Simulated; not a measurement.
Input file for the program:

Input:
```yaml
crystal:
  lattice:
    - [-1.9333120234, 4.9041304134, 3.356995487]
    - [1.9333120234, -4.9041304134, 3.356995487]
    - [1.9333120234, 4.9041304134, -3.356995487]
  atoms:
    - { symbol: Ni, position: [0.6161902051, 0.99383864, 0.6223515652] }
    - { symbol: Ni, position: [0.3714870748, 0.99383864, 0.3776484348] }
    - { symbol: Ni, position: [0.1274687414, 0.0027993653, 0.1246693761] }
    - { symbol: Ni, position: [0.8781299893, 0.0027993653, 0.8753306239] }
    - { symbol: Ni, position: [0.6656323483, 0.6656323483, 0.0] }
    - { symbol: Ni, position: [0.0873892416, 0.3328582766, 0.754530965] }
    - { symbol: Ni, position: [0.5783273116, 0.3328582766, 0.245469035] }
    - { symbol: Ge, position: [0.9160742932, 0.6660289357, 0.2500453575] }
    - { symbol: Ge, position: [0.4159835782, 0.6660289357, 0.7499546425] }
    - { symbol: Ge, position: [0.3166035517, 0.3166035517, 0.0] }
    - { symbol: Ge, position: [0.8609436648, 0.3609436648, 0.5] }
kpoints:
  mp_grid: { grid: [12, 12, 12] }
basis: { xc_grid: 2 }
hamiltonian:
  xc: lda
  pseudopotentials: { kind: paw }
scf:
  occupations: { method: gaussian, width: 0.05 }
relax:
  f_tol: 0.002
  max_steps: 60
  cell: { stress_tol: 0.03 }
output: { eigenvalues: true }
```

Output (shortened):

```
Pseudopotential: Ni, paw, valence charge 18
Pseudopotential: Ge, paw, valence charge 14
Functional definition: SPW92
Crystal: 11 atoms, lattice volume = 127.314 Å³
Basis set: ecut = 420 eV, 2485 PW (Γ), exchange–correlation on 90×90×90 points (8 copies of the dense FFT grid, shifted against one another)
Bands: 110, of which v1, the nominal top of the filled ones, is band 91 counted from 1 (90 counted from 0)
Symmetry: 4 space group operations
Space group: Imm2 (ITA 44), of the structure as read, at distance tolerance 5.0e-5 Å
k-points: 280 of 1728 (time reversal used)
SCF 1 converged in 10 iterations: F = -57280.446414 eV  dr2 = 3.57e-8
relax step   1: F+E_penalty+E_count = -57280.44641438 eV  Δ(F+E_penalty+E_count) = +0.000e0 eV  max|allowed force component| = 6.191e-3 eV/Å  Δτ_max = 0.0000 Å  P = -0.018 GPa  Ω = 127.314 Å³  (10 SCF iters, dr2 threshold 1.00e-7 eV, accepted)
Crystal: 11 atoms, lattice volume = 127.309 Å³
SCF 2 converged in 6 iterations: F = -57280.446431 eV  dr2 = 6.43e-10
relax step   2: F+E_penalty+E_count = -57280.44643053 eV  Δ(F+E_penalty+E_count) = -1.615e-5 eV  max|allowed force component| = 3.977e-3 eV/Å  Δτ_max = 0.0003 Å  P = -0.008 GPa  Ω = 127.309 Å³  energy of the carried Pulay correction = +2.914e-6 eV  (6 SCF …
Crystal: 11 atoms, lattice volume = 127.307 Å³
SCF 3 converged in 7 iterations: F = -57280.446444 eV  dr2 = 6.27e-10
relax step   3: F+E_penalty+E_count = -57280.44644443 eV  Δ(F+E_penalty+E_count) = -1.389e-5 eV  max|allowed force component| = 1.802e-3 eV/Å  Δτ_max = 0.0009 Å  P = -0.002 GPa  Ω = 127.307 Å³  energy of the carried Pulay correction = +3.928e-6 eV  (7 SCF …
Crystal: 11 atoms, lattice volume = 127.307 Å³
SCF 4 converged in 9 iterations: F = -57280.446439 eV  dr2 = 1.50e-14
relax step   4: F+E_penalty+E_count = -57280.44643860 eV  Δ(F+E_penalty+E_count) = +5.830e-6 eV  max|allowed force component| = 1.803e-3 eV/Å  Δτ_max = 0.0000 Å  P = -0.002 GPa  Ω = 127.307 Å³  stress off target by 1.14e-2 GPa  SCF on the basis re-selected at …
SCF converged after 9 iterations
Stability not checked: this state was not tested for a lower state beside it, because too few of the mixer's solves of this state at the end of the SCF gave a …
Free energy (F): -57280.446439 eV
Harris-Foulkes:  -57280.446439 eV  (|F-HF|=1.46e-11)
Internal energy: -57280.438827 eV  (E = F + TS)
E sigma→0 (E₀):  -57280.442633 eV
Entropy (-TS):   -0.007612 eV (-0.692 meV/atom)
Fermi energy:    17.787346 eV
--- Per-component energies (eV) ---
  E_band       = -2154.698402
  E_kinetic    = 2466.251521
  E_local      = -33307.807760  (includes V_loc(G=0)·N_el)
  E_nonlocal   = 6186.463018
  E_hartree    = 14271.243696
  E_xc         = -905.001378
  E_vxc        = -1043.173784  (∫ρ·V_xc dr)
  E_paw        = -18735.994683  (= ΣΔE_a)
  E_vpaw       = -4998.922828  (= ΣTr[D̂ρ^β])
  E_aug_tail   = 0.004032  (compensation charges beyond the density's cutoff)
  E_ewald      = -27266.269420
  E_core_change = 10.672148  (= ΣΔE_core)
  E_smearing   = -0.007612  (= −TS)
  E_closure    =  0.000000  (closes the sum)
  Σ components = -57280.446439   (vs F -57280.446439, Δ=0.00e0)
--- Forces (eV/Å), atoms counted from 1 ---
  atom   1  Ni     0.00000000    -0.00095734    -0.00066358
  atom   2  Ni     0.00000000     0.00095734    -0.00066358
  atom   3  Ni     0.00000000     0.00062094     0.00008189
  atom   4  Ni     0.00000000    -0.00062094     0.00008189
  atom   5  Ni     0.00000000     0.00000000     0.00058854
  atom   6  Ni     0.00000000    -0.00180289    -0.00039452
  atom   7  Ni     0.00000000     0.00180289    -0.00039452
  atom   8  Ge     0.00000000    -0.00037625     0.00007969
  atom   9  Ge     0.00000000     0.00037625     0.00007969
  atom  10  Ge     0.00000000     0.00000000     0.00023020
  atom  11  Ge     0.00000000     0.00000000     0.00097419
  max |Σ_I F_I| component: 1.11e-7 eV/Å
--- Stress (GPa, compression-positive) ---
       -0.001705       0.000000       0.000000
        0.000000      -0.011434       0.000000
        0.000000       0.000000       0.006164
  P = ⅓ Tr σ = -0.0023 GPa (-0.023 kbar)
--- Band table (eV; the first three rows and the last of 280) ---
  k-point 0: bands = ["-85.0044", "-85.0041", "-84.8132", "-84.7715", "-84.7642", "-84.5389", "-84.5296", "-45.9241", "-45.9236", "-45.9133", "-45.9122", "-45.7640", "-45.7619", "-45.7147", "-45.6781", "-45.6660", "-45.6479", "-45.6188", "-45.6149", …
  k-point 1: bands = ["-85.0043", "-85.0041", "-84.8132", "-84.7715", "-84.7642", "-84.5390", "-84.5296", "-45.9242", "-45.9236", "-45.9133", "-45.9124", "-45.7641", "-45.7620", "-45.7148", "-45.6779", "-45.6660", "-45.6479", "-45.6190", "-45.6149", …
  k-point 2: bands = ["-85.0043", "-85.0041", "-84.8132", "-84.7715", "-84.7642", "-84.5390", "-84.5296", "-45.9243", "-45.9237", "-45.9134", "-45.9127", "-45.7643", "-45.7624", "-45.7150", "-45.6772", "-45.6659", "-45.6480", "-45.6194", "-45.6149", …
  k-point 279: bands = ["-85.0044", "-85.0041", "-84.8132", "-84.7717", "-84.7641", "-84.5390", "-84.5296", "-45.9250", "-45.9235", "-45.9134", "-45.9122", "-45.7637", "-45.7622", "-45.7168", "-45.6725", "-45.6660", "-45.6476", "-45.6227", "-45.6134", …
--- Relaxed structure (3 steps of the walk, 3 accepted, 1 SCFs on fresh bases) ---
  F+E_penalty+E_count = -57280.44643860 eV   max|allowed force component| = 1.803e-3 eV/Å   (the final SCF, on the basis selected at the relaxed cell)
  cell:  # Å, volume = 127.3069 Å³
    - [-1.9330516622984875, 4.905243305871372, 3.3565111487671935]
    - [1.9330516622984875, -4.905243305871372, 3.3565111487671935]
    - [1.9330516622984875, 4.905243305871372, -3.3565111487671935]
  atoms:
    - { symbol: Ni, position: [0.6160601588221901, 0.9936623760389309, 0.6223977827832592] }
    - { symbol: Ni, position: [0.3712645932556714, 0.9936623760389307, 0.37760221721674064] }
    - { symbol: Ni, position: [0.12751550203609396, 0.002895263285832819, 0.12462023875026115] }
    - { symbol: Ni, position: [0.8782750245355715, 0.0028952632858327528, 0.8753797612497387] }
    - { symbol: Ni, position: [0.6656601240224235, 0.6656601240224235, 0.0] }
    - { symbol: Ni, position: [0.08735267090036244, 0.3328623085164515, 0.754490362383911] }
    - { symbol: Ni, position: [0.5783719461325405, 0.3328623085164515, 0.24550963761608907] }
    - { symbol: Ge, position: [0.9159441423204826, 0.6659928023703344, 0.24995133995014823] }
    - { symbol: Ge, position: [0.4160414624201863, 0.6659928023703344, 0.7500486600498519] }
    - { symbol: Ge, position: [0.31664257381751976, 0.31664257381751976, 0.0] }
    - { symbol: Ge, position: [0.8611018017369576, 0.3611018017369578, 0.49999999999999994] }
```

Cost: roughly 50 core-minutes on shared cores.

The workflow started from a Materials Project entry (that database holds measured and hypothetical structures alike); the Crystallography Open Database copy checked does not list it. Its standing as an ambient phase is unchecked. Symmetry was held in the LDA relaxation; its stability against distortions is not shown here. No spin polarisation was allowed. Spin–orbit coupling is left out wherever it is not named.

Potentials: the later of the program's two PAW sets.

The program is a plane-wave DFT code.
